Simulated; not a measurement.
Data:

Si:
```xyz
8
Lattice="-3.3015 3.3015 3.3015 3.3015 -3.3015 3.3015 3.3015 3.3015 -3.3015" Properties=species:S:1:pos:R:3 pbc="T T T"
Si     0.6745     0.6745     0.6745
Si    -0.6745     2.6270     0.6745
Si     0.6745    -0.6745     2.6270
Si     2.6270     0.6745    -0.6745
Si     2.6270     2.6270     2.6270
Si     0.6745     3.9760    -0.6745
Si    -0.6745     0.6745     3.9760
Si     3.9760    -0.6745     0.6745
```

This is the PBEsol-relaxed structure.

**Question.** All from PBEsol (plane waves, PAW), unless another level is named. Give the highest zone-centre frequency.

**Answer.** 13.66 THz.

**Question.** Give the vibrational entropy at 300 K.

**Answer.** 22.3 J/(K·mol of atoms).

**Question.** Give the Debye temperature from the elastic constants.

**Answer.** 609 K.

Space group Ia-3. The workflow started from an entry of the Crystallography Open Database (COD), which files this formula under 3 space groups. It is not the phase usual at ambient conditions (space group No. 227). Symmetry was held in the PBEsol relaxation; its stability against distortions is not shown here. As this level gives no gap, shear constants depend on the k-mesh and smearing (Fermi–Dirac, 0.1 eV here). As this level gives no gap, phonon frequencies hold no LO–TO term and depend on the k-mesh and smearing (Fermi–Dirac, 0.1 eV here).

Potentials: the earlier of the program's two PAW sets. The files were generated under PBE; for other functionals the program regenerates the frozen cores, and for LDA and PBEsol the local potential too.
